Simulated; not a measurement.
SiO$_{2}$ in space group P4_12_12 (No. 92; Si on 4a, O on 8b) at seven volumes, DFT-PBEsol with PAW potentials, shape and atoms relaxed at each. One row is withheld.

```csv
V (Å³/atom),P (GPa),gap on the k-mesh (eV)
13.460,1.44,5.67
13.904,0.89,5.63
14.348,0.42,5.60
14.791,0.00,5.57
15.235,-0.38,5.54
15.679,-0.67,5.52
16.123,?,?
```

### Question
Fit the shown pressures and predict the withheld one.

### Answer
P = (3/2)B₀(x^(7/2) − x^(5/2))[1 + (3/4)(B′ − 4)(x − 1)] with x = (V₀/V)^(2/3). Least squares on the six rows gives V₀ = 14.789 Å³/atom, B₀ = 12.9 GPa, B′ = 3.63. At V = 16.123, x = 0.9441 and P = -0.95 GPa. The run itself gave -0.99 GPa.

### Question
Do the same for the gap.

### Answer
A parabola in y = ln(V/V₀) gives E_g = 5.57 + (-0.9)y + (1)y² eV; at y = 0.0864 that is 5.50 eV. The run gave 5.49 eV.

The cell was relaxed with PBEsol under the symmetry of its start; of distortions, only those at the zone centre were tested.

Potentials: the later of the program's two PAW sets.
